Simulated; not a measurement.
### Question
ZrSi2 in space group Cmcm (No. 63; Zr on 4c, Si on 4c, Si on 4c) is relaxed with the unnamed program at the r²SCAN level (PAW). What lattice parameters of the conventional cell result?

### Answer
a = 3.690 Å, b = 14.867 Å, c = 3.665 Å.

### Question
Give the free coordinates with the occupied sites.

### Answer
In one choice of origin and axes:

| atom | site | symmetry | x | y | z |
|---|---|---|---|---|---|
| Zr | 4c | m2m | 0.0000 | 0.1059 | 0.7500 |
| Si | 4c | m2m | 0.0000 | 0.5517 | 0.2500 |
| Si | 4c | m2m | 0.0000 | 0.2502 | 0.2500 |

### Question
Is it a metal or does it have a gap at this level?

### Answer
No gap at this level.

Symmetry was held in the r²SCAN relaxation. The run is not spin-polarised. Scalar-relativistic: spin–orbit coupling is off unless named, which matters more the heavier the elements.

Potentials: the earlier of the program's two PAW sets.
